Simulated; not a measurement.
Relaxed-ion elastic tensor of TaS2 (CdI2 type, P-3m1) in GPa (Voigt order), r²SCAN+D4 (plane waves, PAW); density 6.88 g/cm³, 19.73 Å³ per atom.

|  | 1 | 2 | 3 | 4 | 5 | 6 |
|---|---|---|---|---|---|---|
| 1 | 173 | 38.0 | 9.5 | -4.9 | 0.0 | 0.0 |
| 2 | 38.0 | 173 | 9.5 | 4.9 | 0.0 | 0.0 |
| 3 | 9.5 | 9.5 | 39.0 | 0.0 | 0.0 | 0.0 |
| 4 | -4.9 | 4.9 | 0.0 | 12.0 | 0.0 | 0.0 |
| 5 | 0.0 | 0.0 | 0.0 | 0.0 | 12.0 | -4.9 |
| 6 | 0.0 | 0.0 | 0.0 | 0.0 | -4.9 | 67.6 |

**Question.** Is the crystal mechanically stable?

**Answer.** Yes: the smallest eigenvalue of C is 11.6 GPa.

**Question.** Work out the Voigt, Reuss and Hill averages.

**Answer.** K_V = 55.5, K_R = 32.1, K_H = 43.8; G_V = 40.2, G_R = 20.5, G_H = 30.4 GPa.

**Question.** Give Young's modulus, Poisson's ratio, Pugh's ratio and the universal anisotropy index.

**Answer.** E = 9KG/(3K + G) = 74.0 GPa; ν = 0.22; K/G = 1.44 (brittle by the Pugh limit of 1.75); A_U = 5G_V/G_R + K_V/K_R − 6 = 5.52.

**Question.** Estimate the sound speeds and the Debye temperature.

**Answer.** v_l = √((K + 4G/3)/ρ) = 3500 m/s, v_t = √(G/ρ) = 2100 m/s, mean 2330 m/s; Θ = (h/k)(3n/4πV)^(1/3) v_m = 256 K.

**Question.** Solve the Christoffel equation for the three sound speeds along x, y, z.

**Answer.** Eigenvalues of C_ijkl n_j n_l equal ρv². In km/s, slowest first: x 1.30, 3.15, 5.02; y 1.31, 3.14, 5.02; z 1.32, 1.32, 2.38.

**Question.** How much does each axis shrink under pressure?

**Answer.** Linear compressibilities β_i = Σ_j S_ij (j = 1 to 3): x 3.7, y 3.7, z 24 per TPa.

This is a known high-temperature phase of the composition, computed here at zero pressure and temperature. Symmetry was held in the r²SCAN+D4 relaxation; whether a distortion lowers the energy is not shown. No spin polarisation was allowed. As this level gives no gap, shear constants depend on the k-mesh and smearing (Fermi–Dirac, 0.1 eV here). Scalar-relativistic: spin–orbit coupling is off unless named, which matters more the heavier the elements.

Potentials: the earlier of the program's two PAW sets. The files were generated under PBE; for other functionals the program regenerates the frozen cores, and for LDA and PBEsol the local potential too.
